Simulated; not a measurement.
The slice is one period of a {111} plane through atoms; its size isn't given.

Level of theory: PBE (plane waves to 420 eV, PAW, scalar-relativistic). Near the nuclei the fields are pseudised (PAW); where an atom keeps semicore shells as valence, they peak there.

```
|@%#-         -#%|
|##=.         .=#|
|=-.           .-|
|                |
|                |
|                |
|                |
|                |
|                |
|                |
|      .-=-.     |
|     .=###=.    |
|     -#%@%#-    |
|     =#@@@#=    |
|     -#%@%#-    |
|     .=###=.    |
|      .-=-.     |
|                |
|                |
|                |
|                |
|                |
|                |
|                |
|=-.           .-|
|##=.         .=#|
|@%#-         -#%|
|@@#=         =#@|
```
Scale: ten equal steps from -1.28 (start of ' ') to 0.98 (end of '@'), in the order ' .:-=+*#%@'. Values: log₁₀ of the valence density in e/Å³. The map has 16 points along u (one character each, u = 0 at the left) and 28 along v (v = 0 in the bottom row). The scale is logarithmic, as a density can span decades between atoms and voids.

```
|xxxxxx::    ==##%%##==    ::xxxx|
|xxxx**    ..++%%@@%%++..    ##xx|
|==::      ::**@@@@@@**::      ::|
|        ..++%%@@@@@@%%++..      |
|      ::++##@@@@@@@@@@##++::..  |
|----==**##%%@@@@@@@@@@%%##**==--|
|####%%%%%%%%%%######%%%%%%%%%%##|
|@@@@@@%%##**==------==**##%%@@@@|
|@@@@@@##++::        ..::++##@@@@|
|@@@@%%++..              ..++%%@@|
|@@@@**::      ::==::      ::**@@|
|@@%%++..    **xxxxxx##    ..++%%|
|%%##==    ::xxxxxxxxxx::    ==##|
|%%##--    ==xxxxxxxxxx==    --##|
|%%##==    ::xxxxxxxxxx::    ==##|
|@@%%++..    ##xxxxxx**    ..++%%|
|@@@@**::      ::==::      ::**@@|
|@@@@%%++..              ..++%%@@|
|@@@@@@##++::..        ::++##@@@@|
|@@@@@@%%##**==------==**##%%@@@@|
|####%%%%%%%%%%######%%%%%%%%%%##|
|----==**##%%@@@@@@@@@@%%##**==--|
|    ..::++##@@@@@@@@@@##++::    |
|        ..++%%@@@@@@%%++..      |
|==::      ::**@@@@@@**::      ::|
|xxxx##    ..++%%@@%%++..    **xx|
|xxxxxx::    ==##%%##==    ::xxxx|
|xxxxxx==    --##%%##--    ==xxxx|
```
Scale: ten equal steps from 0.02 (start of ' ') to 0.63 (end of '@'), in the order ' .:-=+*#%@'. Values: electron localisation function (ELF). The map has 16 points along u (two characters each, u = 0 at the left) and 28 along v (v = 0 in the bottom row). Points within 0.5 Å of a nucleus are blanked (x), as the pseudised field means little there.

Question: Which relaxed crystal do these maps come from?
A. Pd (fcc, Cu type)
B. Sr (fcc, Cu type)
C. Ni (fcc, Cu type)
D. Li (fcc, Cu type)

Answer: D, Li (fcc, Cu type). Atoms on the slice: Li at (0.00, 0.00); Li at (0.50, 0.50)

All were relaxed with their symmetry unable to fall. Pd is run without spin polarisation. Relaxed Ni ends ferromagnetic. This is one of several known forms of Li; the measured ambient cells at hand have space group No. 229. Other magnetic orders were not checked, so this need not be the ground state. (This holds for the magnetic or f-shell members.)
